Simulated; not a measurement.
# CaPb: what symmetry allows forces and stress to be

```
CELL_PARAMETERS angstrom
3.51827 0.00000 0.00000
0.00000 3.50144 0.05896
0.00000 0.07649 4.69267
ATOMIC_POSITIONS crystal
Ca 0.92991 0.00000 0.00000
Pb 0.57009 0.50000 0.50000
```

Computed with an electronic-structure code, DFT PBEsol, scalar-relativistic, plane waves, PAW.

Plane waves to 420 eV, a k mesh through Γ of 10×10×8 on the computed 2-atom cell and Gaussian smearing (0.10 eV); no spin polarisation.

This distorted cell has space group P2, with 2 operations.

Task: Without a calculation: in which directions can each atom feel a force?

Result: A force must be left unchanged by every operation that keeps its atom in place, so it lies in the space that those operations leave fixed. Atoms that the group maps onto each other feel forces of one size.
```tsv
atom	site symmetry	operations at the site	equivalent to atom	allowed force (Cartesian)
Ca1	2	2	1	along (1.00, 0.00, 0.00)
Pb2	2	2	2	along (1.00, 0.00, 0.00)
```

That leaves 2 independent force components of 6, tied by 1 condition that the forces sum to zero, so 1 remains. A relaxation in this cell that keeps the symmetry moves the atoms in these directions alone.

Task: And the stress tensor?

Result: It must be invariant under the point group, which leaves 4 independent components: xz, xy vanish.

Task: Do the computed values obey this?

Result: Yes. Forces (eV/Å):
```
Ca1  0.756  0.000  0.000
Pb2 -0.756  0.000  0.000
```

Stress (GPa, compression positive, xx yy zz yz xz xy): 0.48 1.72 1.50 -1.00 0.00 0.00. The program imposes the same operations on density, forces and stress, so this confirms the analysis and is no independent test of the calculation.

Spin–orbit coupling is left out, which can shift energies with elements as heavy as these.

Run time: the PBEsol single point behind this (2 atoms in its input) took 33 s on one thread (processor not recorded). Command: `dft run input.yaml --threads 1 --pin off --max-ram 1331MiB --backend cpu --events-out ev --progress --plain --runs-dir out`. The program was a development build.
